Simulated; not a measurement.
AlN:
```xyz
2
Lattice="0.0000 2.0051 2.0051 2.0051 0.0000 2.0051 2.0051 2.0051 0.0000" Properties=species:S:1:pos:R:3 pbc="T T T"
Al     2.0051     2.0051     2.0051
N      0.0000     0.0000     0.0000
```

Cartesian axes are those of the cell as given.

Problem. Give the high-frequency dielectric tensor and the Born effective charge tensors of the independent atoms from DFPT, DFT-LDA with PAW potentials.

Solution. 
ε∞:
```
5.04  0.00  0.00
0.00  5.04  0.00
0.00  0.00  5.04
```
Z* of atom 1 (Al), rows: field, columns: displacement, in e:
```
2.95  0.00  0.00
0.00  2.95  0.00
0.00  0.00  2.95
```
Z* of atom 2 (N), rows: field, columns: displacement, in e:
```
-2.95   0.00   0.00
 0.00  -2.95   0.00
 0.00   0.00  -2.95
```

Space group Fm-3m (rock salt). This is a known high-pressure phase of the composition, computed here at zero pressure and temperature. The LDA relaxation started from a hypothetical trigonal cell of the HgO type and ended in rock salt; phonons on a q-mesh show no instability. The volume moved by -39 % from the start of the relaxation.

Potentials: the earlier of the program's two PAW sets. The files were generated under PBE; for other functionals the program regenerates the frozen cores, and for LDA and PBEsol the local potential too.
